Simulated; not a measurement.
An elastic tensor (GPa, Voigt order, standard axes) from DFT-PBEsol with PAW potentials:

```
 76.0    4.8    8.5   17.7    0.0    0.0
  4.8   76.0    8.5  -17.7    0.0    0.0
  8.5    8.5   93.3    0.0    0.0    0.0
 17.7  -17.7    0.0   53.3    0.0    0.0
  0.0    0.0    0.0    0.0   53.3   17.7
  0.0    0.0    0.0    0.0   17.7   35.6
```

Q: Pick the material that matches.
(A) AlBO3, R-3c (Al on 6b, B on 6a, O on 18e)
(B) SiO2, P3_221 (Si on 3a, O on 6c)
(C) Cs2O, R-3m (Cs on 6c, O on 3a)
(D) NiO, nearly rock salt

A: B, SiO2, P3_221 (Si on 3a, O on 6c)

The cell was relaxed with PBEsol under the symmetry of its start.

Potentials: the later of the program's two PAW sets.
